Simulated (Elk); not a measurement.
An Elk run on HoTl with settings drawn from a wide range, so not all are converged; totals and levels move with the basis, and no second program has checked them. Theory: Elk 11.2.3 with local patches, DFT, AM05, all-electron APW+lo, Dirac cores, scalar-relativistic bands. Elk's input is in atomic units.

Command: `OMP_NUM_THREADS=1 elk` The run took 0.03 s on 1 thread of Arm Neoverse N1, with other jobs on the host, peak memory 0.04 GiB.

```
tasks
  0
  110
  115
  15
  10

xctype
  30

rgkmax
  7

gmaxvr
  12

lmaxapw
  10

lmaxo
  6

lmaxi
  4

nrmtscf
  1

nempty
  6

epspot
  1e-05

epsengy
  1e-05

maxscl
  100

swidth
  0.002

stype
  1

lradstp
  4

mixtype
  3

hmaxvr
  6

reducebf
  0.5

spinpol
  .true.

tforce
  .false.

sppath
  './'

avec
  7.24153651659 0.00000000000 0.00000000000
  0.00000000000 7.24153651659 0.00000000000
  0.00000000000 0.00000000000 7.24153651659

atoms
  2
  'Ho.in'
  1
  0.000000000000 0.000000000000 0.000000000000   0.000 0.000 -1.000
  'Tl.in'
  1
  0.500000000000 0.500000000000 0.500000000000   0.000 0.000 0.000

ngridk
  9 9 9

wplot
  120 100 1
  -0.55 0.3
```

Muffin-tin radii in the species files: Ho 2.52, Tl 2.52 bohr.

The cell comes from COD entry 1523870, which wasn't checked; take it as a given geometry. The listed cell was then made from it by scaling, straining or moving an atom.

What does the run give?

It refused before any iteration.
```
Error(init0): requested spin-polarised run with spin-unpolarised
 exchange-correlation functional
```
